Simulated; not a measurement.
SnO$_{2}$ in space group Pbcn (No. 60; Sn on 4c, O on 8d), DFT-PBE with PAW potentials. The conduction-band minimum lies at Γ, with 1 equivalent valley. Second derivatives d²E/dk² of the lowest band at one valley (eV·Å²), along Cartesian directions:

```json
[
 {"direction": "[100]", "d²E/dk²": "48.85"},
 {"direction": "[010]", "d²E/dk²": "47.19"},
 {"direction": "[001]", "d²E/dk²": "47.62"},
 {"direction": "[110]", "d²E/dk²": "48.03"},
 {"direction": "[101]", "d²E/dk²": "48.24"},
 {"direction": "[011]", "d²E/dk²": "47.41"}
]
```

### Question
Find the principal effective masses, the density-of-states mass and the conductivity mass.

### Answer
Off-diagonal terms follow from H_xy = H[110] − (H_xx + H_yy)/2, and m*/mₑ = 7.620 eV·Å² over each eigenvalue: 0.16, 0.16, 0.16. One valley's DOS mass (m₁m₂m₃)^(1/3) = 0.16, conductivity mass 3/(Σ 1/mᵢ) = 0.16 mₑ.

### Question
What effective density of states Nc follows at 300 K for parabolic valleys?

### Answer
Nc = 2.509e19 × 1 × (0.16)^(3/2) ≈ 1.6e18 cm⁻³.

This is a known high-pressure phase of the composition, computed here at zero pressure and temperature. The PBE relaxation kept the symmetry of its start; whether a distortion lowers the energy is not shown. Scalar-relativistic: spin–orbit coupling is off unless named, which matters more the heavier the elements.

Potentials: the earlier of the program's two PAW sets.

Edges and masses are those of Kohn–Sham bands, whose gap is no quasiparticle gap.
